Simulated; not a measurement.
A run. Input:

Input:
```yaml
crystal:
  lattice:
    - [4.7814186036, 0.0, 0.0]
    - [-2.3907093018, 4.1408299769, 0.0]
    - [0.0, 0.0, 6.5552540728]
  atoms:
    - { symbol: Ta, position: [0.0, 0.5, 0.3333333333] }
    - { symbol: Ta, position: [0.5, 0.0, 0.0] }
    - { symbol: Ta, position: [0.5, 0.5, 0.6666666667] }
    - { symbol: Si, position: [0.841821172, 0.6836423441, 0.0] }
    - { symbol: Si, position: [0.158178828, 0.841821172, 0.6666666667] }
    - { symbol: Si, position: [0.3163576559, 0.158178828, 0.3333333333] }
    - { symbol: Si, position: [0.158178828, 0.3163576559, 0.0] }
    - { symbol: Si, position: [0.841821172, 0.158178828, 0.6666666667] }
    - { symbol: Si, position: [0.6836423441, 0.841821172, 0.3333333333] }
kpoints:
  mp_grid: { grid: [10, 10, 6] }
  band_path:
    path:
      - [[0.0, 0.0, 0.0], [0.5, 0.0, 0.0], [0.3333333333, 0.3333333333, 0.0], [0.0, 0.0, 0.0], [0.0, 0.0, 0.5], [0.5, 0.0, 0.5], [0.3333333333, 0.3333333333, 0.5], [0.0, 0.0, 0.5]]  # Γ-M-K-Γ-A-L-H-A
      - [[0.5, 0.0, 0.5], [0.5, 0.0, 0.0]]  # L-M
      - [[0.3333333333, 0.3333333333, 0.5], [0.3333333333, 0.3333333333, 0.0]]  # H-K
    npoints: 12
hamiltonian:
  xc: r2scan
  pseudopotentials: { paw: { folder: ./paw }, kind: paw }
scf:
  n_extra_bands: 18
  convergence: { dr2_threshold: 0.0000000001 }
  occupations: { method: gaussian, width: 0.05 }
checkpoint: { write: metal.run }
output:
  forces: true
  stress: true
  eigenvalues: true
  cutoff_correction: 700 eV
  dos:
    e_range: [-15.0, 12.0]
    de: 0.05
    nscf_kmesh: { grid: [15, 15, 10] }
    projected: { site_lists: { cell: [Si, Ta] } }
```

Output (shortened):

```
Pseudopotential: Ta, paw, valence charge 13
Pseudopotential: Si, paw, valence charge 4
Functional definition: r2SCAN
Crystal: 9 atoms, lattice volume = 129.788 Å³
Basis set: ecut = 500 eV, 3269 PW (Γ), exchange–correlation on 144×144×192 points (64 copies of the dense FFT grid, shifted against one another)
Bands: 50, of which v1, the nominal top of the filled ones, is band 32 counted from 1 (31 counted from 0)
Symmetry: 12 space group operations
Space group: P6422 (ITA 181), of the structure as read, at distance tolerance 5.1e-5 Å
k-points: 56 of 600 (time reversal used)
iter 1 solved again at ethr=3.04e-3 eV; its pass at ethr=3.10e-3 eV (dr2=1.91e0 eV) is discarded
SCF iter   1: F=—  HF=-33673.769357 eV  |F-HF|=—  |Δ(HF+E_count)|=         —  Δρ=3.73e-2  dr2=1.90e0  dr2_τ=9.74e-2  ethr=3.04e-3  ⟨swp⟩=2.8  Hψ=16918  notcnv=0
preconditioner: auto → Resta (q_TF=auto, 2.419 Å⁻¹)
SCF iter   2: F=—  HF=-33673.988318 eV  |F-HF|=—  |Δ(HF+E_count)|=   2.19e-1  Δρ=2.33e-2  dr2=5.90e-1  dr2_τ=7.99e-3  ethr=3.02e-3  ⟨swp⟩=2.0  Hψ=3819  notcnv=0
preconditioner: auto → Kerker (q_TF=auto, 2.419 Å⁻¹)
SCF iter   3: F=—  HF=-33674.019581 eV  |F-HF|=—  |Δ(HF+E_count)|=   3.13e-2  Δρ=4.39e-3  dr2=2.30e-2  dr2_τ=1.20e-2  ethr=9.37e-4  ⟨swp⟩=3.1  Hψ=5414  notcnv=0  defer=27
SCF iter   4: F=—  HF=-33674.023162 eV  |F-HF|=—  |Δ(HF+E_count)|=   3.58e-3  Δρ=7.59e-4  dr2=5.64e-4  dr2_τ=3.55e-5  ethr=3.65e-5  ⟨swp⟩=2.1  Hψ=4840  notcnv=0  defer=58
SCF iter   5: F=—  HF=-33674.023869 eV  |F-HF|=—  |Δ(HF+E_count)|=   7.06e-4  Δρ=2.17e-4  dr2=5.95e-5  dr2_τ=6.19e-7  ethr=8.95e-7  ⟨swp⟩=2.0  Hψ=3805  notcnv=0  defer=58
SCF iter   6: F=—  HF=-33674.023974 eV  |F-HF|=—  |Δ(HF+E_count)|=   1.05e-4  Δρ=4.42e-5  dr2=3.23e-6  dr2_τ=8.17e-8  ethr=9.44e-8  ⟨swp⟩=2.0  Hψ=3790  notcnv=0  defer=58
SCF iter   7: F=—  HF=-33674.023979 eV  |F-HF|=—  |Δ(HF+E_count)|=   4.84e-6  Δρ=9.46e-6  dr2=2.26e-7  dr2_τ=1.13e-8  ethr=5.13e-9  ⟨swp⟩=2.0  Hψ=3737  notcnv=0  defer=58
SCF iter   8: F=—  HF=-33674.023979 eV  |F-HF|=—  |Δ(HF+E_count)|=   2.87e-9  Δρ=1.21e-6  dr2=1.87e-9  dr2_τ=1.16e-10  ethr=3.58e-10  ⟨swp⟩=2.2  Hψ=3666  notcnv=0  defer=58
SCF iter   9: F=-33674.023979 eV  HF=-33674.023979 eV  |F-HF|=7.28e-11  |Δ(HF+E_count)|=   1.04e-9  Δρ=2.09e-7  dr2=4.28e-11  dr2_τ=7.30e-13  ethr=1.00e-12  ⟨swp⟩=8.3  Hψ=12358  notcnv=0
SCF 1 converged in 9 iterations: F = -33674.023979 eV  dr2 = 4.28e-11
NSCF: frozen V_eff on 111 k-points
NSCF: frozen V_eff on 162 k-points
SCF converged after 9 iterations
Free energy (F): -33674.023979 eV
Harris-Foulkes:  -33674.023979 eV  (|F-HF|=7.28e-11)
Internal energy: -33674.021530 eV  (E = F + TS)
E sigma→0 (E₀):  -33674.022754 eV
Entropy (-TS):   -0.002449 eV (-0.272 meV/atom)
Estimated correction to a cutoff of 700 eV: -0.011054 eV
Fermi energy:    15.216461 eV
--- Per-component energies (eV) ---
  E_band       = -301.212947
  E_kinetic    = 1448.583545
  E_local      = -2312.869710  (includes V_loc(G=0)·N_el)
  E_nonlocal   = 96.257373
  E_hartree    = 919.833204
  E_xc         = -1243.741053
  E_vxc        = -1102.129384  (∫ρ·V_xc dr)
  E_paw        = -28108.579035  (= ΣΔE_a)
  E_vpaw       = -322.831446  (= ΣTr[D̂ρ^β])
  E_aug_tail   = 0.000279  (compensation charges beyond the density's cutoff)
  E_vtau       = 52.109966  (kinetic-family band-sum trace: ∫τ·v_τ [+ j·A + Jᵃ·Aᵃ] dr)
  E_ewald      = -4470.777921
  E_core_change = -2.728212  (= ΣΔE_core)
  E_smearing   = -0.002449  (= −TS)
  E_closure    = 0.000000  (closes the sum)
  Σ components = -33674.023979   (vs F -33674.023979, Δ=0.00e0)
  [band-id]    e_kinetic+e_local+e_nonlocal+2·e_hartree+e_vxc+e_vpaw+e_augmentation_tail+e_vtau = -301.212969   (vs E_band -301.212947, Δ=-2.23e-5)
--- Forces (eV/Å), atoms counted from 1 ---
  atom   1  Ta     0.00000000     0.00000000     0.00000000
  atom   2  Ta     0.00000000     0.00000000     0.00000000
  atom   3  Ta     0.00000000     0.00000000     0.00000000
  atom   4  Si     0.00000000    -0.00008641     0.00000000
  atom   5  Si     0.00007483    -0.00004320     0.00000000
  atom   6  Si     0.00007483     0.00004320     0.00000000
  atom   7  Si     0.00000000     0.00008641     0.00000000
  atom   8  Si    -0.00007483     0.00004320     0.00000000
  atom   9  Si    -0.00007483    -0.00004320     0.00000000
  max |Σ_I F_I| component: 4.44e-17 eV/Å
--- Stress (GPa, compression-positive) ---
        0.004158       0.000000       0.000000
        0.000000       0.004158       0.000000
        0.000000       0.000000       0.001232
  P = ⅓ Tr σ = 0.0032 GPa (0.032 kbar)
--- Band table (eV; the first three rows and the last of 56) ---
  k-point 0: bands = ["-54.3100", "-54.2925", "-54.2925", "-20.3504", "-20.3443", "-20.3443", "-20.2791", "-20.2791", "-20.1712", "-20.1678", "-20.1646", "-20.1646", "0.9949", "4.5344", "4.5344", "8.1800", "8.9410", "8.9410", "8.9635", "8.9635", "10.1610", …
  k-point 1: bands = ["-54.3093", "-54.2963", "-54.2894", "-20.3724", "-20.3453", "-20.3086", "-20.2832", "-20.2798", "-20.1814", "-20.1755", "-20.1733", "-20.1461", "1.1106", "3.5947", "5.4782", "8.2779", "8.6577", "8.8633", "9.2731", "9.3443", "10.1227", …
  k-point 2: bands = ["-54.3073", "-54.3004", "-54.2873", "-20.3902", "-20.3310", "-20.2911", "-20.2872", "-20.2690", "-20.1975", "-20.1884", "-20.1789", "-20.1326", "1.4521", "2.7307", "6.3416", "8.4705", "8.5575", "8.9832", "9.0044", "9.5904", "10.0150", …
  k-point 55: bands = ["-54.3040", "-54.2965", "-54.2943", "-20.3948", "-20.3649", "-20.3643", "-20.2634", "-20.2474", "-20.2006", "-20.1628", "-20.1611", "-20.1371", "3.9599", "3.9955", "4.7845", "5.6445", "5.7623", "6.8965", "9.5245", "9.7064", "10.3387", …
```

Cost: roughly 4 core-minutes on shared cores.

Space group P6_422. The workflow started from a Materials Project entry (that database holds measured and hypothetical structures alike); the Crystallography Open Database files this formula in space group No. 181, but the cells were not matched. Whether it is the stable phase at ambient conditions was not checked. The r²SCAN relaxation kept the symmetry of its start; whether a distortion lowers the energy is not shown. No spin polarisation was allowed. Scalar-relativistic: spin–orbit coupling is off unless named, which matters more the heavier the elements.

Potentials: the earlier of the program's two PAW sets. The files were generated under PBE; for other functionals the program regenerates the frozen cores, and for LDA and PBEsol the local potential too.

The program is a plane-wave DFT code.
